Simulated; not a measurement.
With HSE06 in a plane-wave PAW code, KNbO3 in the tetragonal phase (P4mm; Nb on 1b, K on 1a, O on 1b, O on 2c) relaxes to a = 3.954 Å, c = 4.150 Å. K has 12 nearest neighbours from 2.77 Å (cuboctahedral).

The Kohn–Sham gap is 2.96 eV (indirect). The valence maximum lies at A and the conduction minimum at Γ. Gap from HSE06 with spin–orbit coupling: 2.96 eV (at the special points and the edges found without it).

Bader charges are Nb +2.91, K +0.84, O -1.28 to -1.21 e.

This is a known high-temperature phase of the composition, computed here at zero pressure and temperature. The HSE06 relaxation kept the symmetry of its start; its stability against distortions is not shown here. The run is not spin-polarised. The hybrid was solved on a coarse mesh, the path and, where they were found, the r²SCAN edge points; its band edges are the extreme levels among these. Spin–orbit coupling is left out wherever it is not named.

Potentials: the later of the program's two PAW sets.
